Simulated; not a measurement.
Generalised stacking fault of hypothetical ZrS2 (fluorite) on the {100} plane. The cell below holds the perfect crystal with the plane normal along z; tilting its third vector by the shift puts one fault into each cell, between planes 1.55 Å apart, at fixed cell height.

```yaml
crystal:
  lattice:
    - [4.37600, 0.00000, 0.00000]
    - [0.00000, 4.37600, 0.00000]
    - [2.18800, 2.18800, 9.28290]
  atoms:
    - { symbol: Zr, position: [0.00000, 0.00000, 0.91667] }
    - { symbol: Zr, position: [0.33333, 0.33333, 0.25000] }
    - { symbol: Zr, position: [0.66667, 0.66667, 0.58333] }
    - { symbol: S, position: [0.91667, 0.41667, 0.08333] }
    - { symbol: S, position: [0.25000, 0.75000, 0.41667] }
    - { symbol: S, position: [0.58333, 0.08333, 0.75000] }
    - { symbol: S, position: [0.41667, 0.91667, 0.08333] }
    - { symbol: S, position: [0.75000, 0.25000, 0.41667] }
    - { symbol: S, position: [0.08333, 0.58333, 0.75000] }
```

In-plane vectors a = (4.376, 0.000) Å, b = (0.000, 4.376) Å, area 19.15 Å². The shift is s times the vector a + b (length 6.189 Å), so s = 1 restores the start. The shift is rigid: no atom relaxes. γ = [E(shift) − E(0)] / area.

Method: PBEsol (plane waves to 420 eV, PAW, scalar-relativistic). k mesh 9×9×9 (Γ-centred), Fermi-Dirac smearing 0.05 eV. Energies are extrapolated to zero smearing. With partly filled bands, the k mesh leaves noise in γ, roughly 0.02 J/m² as judged from a few cases. Faults lie only 9.3 Å apart, and holding the cell height and the atoms raises γ above its relaxed value. At this level the filled and empty bands of fluorite ZrS2 overlap by about 0.28 eV, so it is a semimetal. ZrS2 is run without spin polarisation. ZrS2 was placed on the fluorite prototype; in this space group it isn't among the measured cells at hand, so it is a hypothetical phase, unless it forms under other conditions; the measured ambient cells at hand have space group No. 164. ZrS2 was relaxed with its symmetry unable to fall. The zero of γ is zero shift.

### Question
Estimate the γ (J/m²) for s = 0.083, 0.167, 0.250, 0.333, 0.500, 0.667, 0.833, 0.917.

### Answer
```tsv
s	γ (J/m²)
0.083	0.19
0.167	0.74
0.250	1.15
0.333	0.98
0.500	0.79
0.667	0.98
0.833	0.74
0.917	0.19
```

(The slope of γ gives the shear force per area between the displaced halves; near zero shift its curvature is an elastic stiffness.)
